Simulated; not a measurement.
Nd2HgS4:
```yaml
crystal:
  lattice:
    - [0.00000, 5.79489, 5.79489]
    - [5.79489, 0.00000, 5.79489]
    - [5.79489, 5.79489, 0.00000]
  atoms:
    - { symbol: Nd, position: [0.62500, 0.12500, 0.62500], spin: 3.1 }
    - { symbol: Nd, position: [0.62500, 0.62500, 0.62500], spin: 3.1 }
    - { symbol: Nd, position: [0.12500, 0.62500, 0.62500], spin: 3.1 }
    - { symbol: Nd, position: [0.62500, 0.62500, 0.12500], spin: 3.1 }
    - { symbol: Hg, position: [0.25000, 0.25000, 0.25000] }
    - { symbol: Hg, position: [0.00000, 0.00000, 0.00000] }
    - { symbol: S, position: [0.86824, 0.86824, 0.86824], spin: -0.1 }
    - { symbol: S, position: [0.85471, 0.38176, 0.38176], spin: -0.1 }
    - { symbol: S, position: [0.86824, 0.86824, 0.39529], spin: -0.1 }
    - { symbol: S, position: [0.38176, 0.85471, 0.38176], spin: -0.1 }
    - { symbol: S, position: [0.39529, 0.86824, 0.86824], spin: -0.1 }
    - { symbol: S, position: [0.38176, 0.38176, 0.38176], spin: -0.1 }
    - { symbol: S, position: [0.86824, 0.39529, 0.86824], spin: -0.1 }
    - { symbol: S, position: [0.38176, 0.38176, 0.85471], spin: -0.1 }
```

Relaxed with PBE. Special points in fractions of this cell's reciprocal vectors: Γ (0.000, 0.000, 0.000); X (0.500, 0.000, 0.500); U (0.625, 0.250, 0.625); K (0.375, 0.375, 0.750); L (0.500, 0.500, 0.500); W (0.500, 0.250, 0.750).

**Question.** List the band energies nearest the Fermi level at these points for PBE (plane waves, PAW).

**Answer.** In eV from the Fermi level; about four levels below and three above (degenerate sets whole), none deeper than 8.9 eV; points with the same levels are listed once.

```
k                                        below                above
---  -----------------------------------------  -------------------
Γ ↑        -0.11 -0.11 -0.11 -0.09 -0.09 -0.09       0.46 0.59 0.59
X ↑                    -0.12 -0.12 -0.10 -0.10  0.61 0.61 0.63 0.63
U ↑                    -0.12 -0.12 -0.11 -0.10       0.61 0.63 0.64
L ↑  -0.19 -0.19 -0.19 -0.19 -0.12 -0.08 -0.08  0.55 0.63 0.63 0.63
W ↑                    -0.12 -0.12 -0.11 -0.11  0.62 0.62 0.66 0.66
Γ ↓                    -0.77 -0.77 -0.77 -0.07       1.25 1.98 1.98
X ↓                    -1.19 -1.19 -1.04 -1.04  1.67 1.67 1.89 1.89
U ↓                    -1.25 -1.21 -1.09 -1.01       1.62 1.69 1.90
L ↓              -1.05 -1.05 -0.95 -0.91 -0.91       1.27 1.38 1.94
W ↓                    -1.20 -1.20 -1.17 -1.17  1.71 1.71 1.89 1.89
```

Space group Fd-3m (spinel). The start of the workflow was typed in or built on a structure type; neither database checked (COD, Materials Project) lists it. Its standing as an ambient phase is unchecked. Symmetry was held in the PBE relaxation; whether a distortion lowers the energy is not shown. The final state is ferromagnetic, the only order run, not a proven ground state. The 4f shell is in the valence, and the state reached may lie above the lowest one. No Hubbard U is applied. The compound may be a true metal, but semilocal functionals without U, or a wrong spin order, can also close a gap. The Fermi level of a semimetal is unsure by some 0.05 eV on such meshes. Spin–orbit coupling is left out wherever it is not named.

Potentials: the later of the program's two PAW sets.
